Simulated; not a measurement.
hypothetical YbSi$_{2}$ (fluorite)

```
CELL_PARAMETERS angstrom
      0.00000     3.21591     3.21591
      3.21591     0.00000     3.21591
      3.21591     3.21591     0.00000
ATOMIC_POSITIONS crystal
  Yb 0.00000 0.00000 0.00000
  Si 0.25000 0.25000 0.25000
  Si 0.75000 0.75000 0.75000
```

In each cell atom 1 (Yb, nearest neighbour Si at 2.785 Å; its periodic images, 4.5 Å or more away, move with it) moves by s·(0.707, 0.707, 0.000) (along Cartesian [110]), the rest being held.

These are r2SCAN (plane waves to 500 eV, PAW, scalar-relativistic) values and carry that method's errors. k mesh 10×10×10 (Γ-centred), Fermi-Dirac smearing 0.05 eV. Energies are smeared free energies. With partly filled bands, energies and forces of such displacements shift with the k mesh and the smearing. The PAW data are the program's earlier set. YbSi2 is run without spin polarisation. YbSi2 was placed on the fluorite prototype; in this space group it isn't among the measured cells at hand, so it is a hypothetical phase, unless it forms under other conditions. YbSi2 was relaxed with its symmetry unable to fall. The f-shell state is unchecked: a lower one may exist. The zero of ΔE is the undisplaced structure. The last digit holds for this mesh only.

| s (Å) | ΔE (meV/cell) |
|---|---|
| -0.560 | 1639.3 |
| -0.448 | withheld |
| -0.336 | 548.6 |
| -0.224 | 237.5 |
| -0.112 | 58.4 |
| 0.000 | 0.0 |
| 0.112 | 58.4 |
| 0.224 | 237.5 |
| 0.336 | 548.6 |
| 0.448 | withheld |
| 0.560 | 1639.3 |

Task: Fit an even polynomial form (powers 2, 4, 6) to the given rows and predict ΔE at s = 0.448.

Result: Least squares on the 9 given rows: ΔE = (4629)·s² + (2116)·s⁴ + (-663.0)·s⁶, in meV/cell with s in Å; root-mean-square residual 0.01 meV/cell. At 0.448 the fit gives 1008.9 meV/cell; the calculation gives 1009.0 meV/cell, so the interpolation is off by -0.1 (-0.0 %). The quadratic term alone would give 929.1 meV/cell.

(For displaced atoms, the force is minus the slope of the energy, and its curvature is a force constant, which sets phonon frequencies.)
